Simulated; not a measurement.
Te₂Pt:
```cif
data_PtTe2
_chemical_formula_sum 'Te2 Pt1'
_space_group_name_H-M_alt 'P-3m1'
_space_group_IT_number 164
_space_group_name_Hall '-P 3 2"'
_cell_length_a 4.04341
_cell_length_b 4.04341
_cell_length_c 5.31991
_cell_angle_alpha 90.000
_cell_angle_beta 90.000
_cell_angle_gamma 120.000
loop_
_atom_site_label
_atom_site_type_symbol
_atom_site_symmetry_multiplicity
_atom_site_Wyckoff_symbol
_atom_site_fract_x
_atom_site_fract_y
_atom_site_fract_z
_atom_site_occupancy
Te1 Te 2 d 0.33333 0.66667 0.25592 1
Pt1 Pt 1 a 0.00000 0.00000 0.00000 1
```

Relaxed at zero pressure with r²SCAN+D4 (plane waves, PAW).

Question: The volume is raised by 3 % and shape and atoms relax at that volume. What pressure results, and how do the axes share the change?

Answer: -1.0 GPa; a 0.1 %, b 0.1 %, c 2.7 %; the energy rises by 2 meV/atom.

Question: Give the new structure.

Answer: 
Space group P-3m1 (No. 164); a = 4.049 Å, b = 4.049 Å, c = 5.463 Å, α = 90.00°, β = 90.00°, γ = 120.00°

```
atom  site  symmetry       x       y       z
----  ----  --------  ------  ------  ------
Te      2d       3m.  0.3333  0.6667  0.2496
Pt      1a      -3m.  0.0000  0.0000  0.0000
```

The phase is kept; no other phase was compared at this pressure.

The cell was relaxed with r²SCAN+D4 under the symmetry of its start; of distortions, only those at the zone centre were tested. No spin polarisation was allowed. Spin–orbit coupling is left out wherever it is not named.

Potentials: the later of the program's two PAW sets.
